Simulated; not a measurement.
CoPt (L1₀ or tetragonal B2), relaxed and computed with several functionals (plane waves, PAW).

| functional | a (Å) | c (Å) | V (Å³/atom) | ΔH_f (eV/atom) | B₀ by P(V) fit (GPa) | spin order and moments (μB) |
|---|---|---|---|---|---|---|
| r²SCAN | … | … | … | … | … | … |
| PBEsol | 2.658 | 3.663 | 12.94 | -0.07 | 251 | ferromagnetic; net 1.10 per atom; largest site about 1.8 |
| PBE | 2.693 | 3.727 | 13.52 | -0.09 | 217 | ferromagnetic; net 1.13 per atom; largest site about 1.9 |

Question: Fill in the missing entries.

Answer: 
- r²SCAN, a (Å): 2.676
- r²SCAN, c (Å): 3.730
- r²SCAN, V (Å³/atom): 13.35
- r²SCAN, ΔH_f (eV/atom): -0.14
- r²SCAN, B₀ by P(V) fit (GPa): 228
- r²SCAN, spin order and moments (μB): ferromagnetic; net 1.22 per atom; largest site about 2.2

Spin orders computed, not proven ground states: CoPt, L1₀ or tetragonal B2 with r²SCAN ferromagnetic; CoPt, L1₀ or tetragonal B2 with PBEsol ferromagnetic; CoPt, L1₀ or tetragonal B2 with PBE ferromagnetic. All cells were relaxed under the symmetry of their starts (and spin orders); stability against distortions was not tested throughout. Spin–orbit coupling is left out wherever it is not named.

Potentials: the earlier of the program's two PAW sets. The files were generated under PBE; for other functionals the program regenerates the frozen cores, and for LDA and PBEsol the local potential too.

The program is a plane-wave DFT code.

Formation energies count from the lowest solids of the elements computed at the same level, not from gases.
